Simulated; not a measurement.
According to plane-wave PAW r²SCAN, Al3Ni2 in the La2O3 or Ni2Al3 type structure (P-3m1) relaxes to a = 4.008 Å, c = 4.858 Å. Its formation energy from the elements is -62 kJ/mol of atoms, with no fitted shifts.

Electronic character: metallic (no gap).

The workflow started from a Materials Project entry (that database holds measured and hypothetical structures alike); the Crystallography Open Database copy checked does not list it. Whether it is the stable phase at ambient conditions was not checked. The cell was relaxed with r²SCAN under the symmetry of its start; its stability against distortions is not shown here. No spin polarisation was allowed. Axis ratios of metals converge slowly with the k-mesh, so a and c are less sure than the volume. The references are the lowest solids computed at this level, not always the standard phases.

Potentials: the later of the program's two PAW sets.
